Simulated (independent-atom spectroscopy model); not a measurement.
## X-ray reflectivity of Pt / MoSe₂ / Nb / Al₂O₃

Model calculation of the specular X-ray reflectivity by Parratt recursion with Névot-Croce roughness and Henke factors; no beam divergence or background; θ is the grazing angle of incidence, not 2θ. Photon energy 17479.3 eV; layers from the top.

| layer | density (g/cm³) | thickness (nm) | roughness of its top (nm) |
| --- | --- | --- | --- |
| Pt | 20.11 | 2.27 | 0.42 |
| MoSe₂ | 6.78 | 1.93 | 0.55 |
| Nb | 7.29 | 31.7 | 0.64 |
| Al₂O₃ | 3.95 | substrate | 0.82 |

```csv
θ (°),log₁₀ R
0.06,-0.03
0.07,-0.03
0.08,-0.04
0.09,-0.04
0.1,-0.05
0.11,-0.05
0.12,-0.06
0.13,-0.07
0.14,-0.08
0.15,-0.10
0.16,-0.12
0.17,-0.29
0.18,-0.35
0.19,-0.46
0.2,-0.66
0.21,-0.56
0.22,-0.62
0.23,-0.79
0.24,-0.83
0.25,-0.77
0.26,-0.82
0.27,-0.95
0.28,-1.03
0.29,-1.00
0.3,-0.99
0.31,-1.07
0.32,-1.18
0.33,-1.23
0.34,-1.21
0.35,-1.21
0.36,-1.28
0.37,-1.38
0.38,-1.43
0.39,-1.43
0.4,-1.43
0.41,-1.49
0.42,-1.58
0.43,-1.65
0.44,-1.66
0.45,-1.66
0.46,-1.71
0.47,-1.79
0.48,-1.87
0.49,-1.90
0.5,-1.91
0.51,-1.94
0.52,-2.00
0.53,-2.09
0.54,-2.15
0.55,-2.17
0.56,-2.19
0.57,-2.24
0.58,-2.32
0.59,-2.40
0.6,-2.45
0.61,-2.47
0.62,-2.51
0.63,-2.58
0.64,-2.67
0.65,-2.73
```

The reflectivity stays below one half from 0.18° on. Away from its ends the grid shows 4 minima deeper than 0.02 in log₁₀ R, and log₁₀ R is -2.7 at 0.65°.
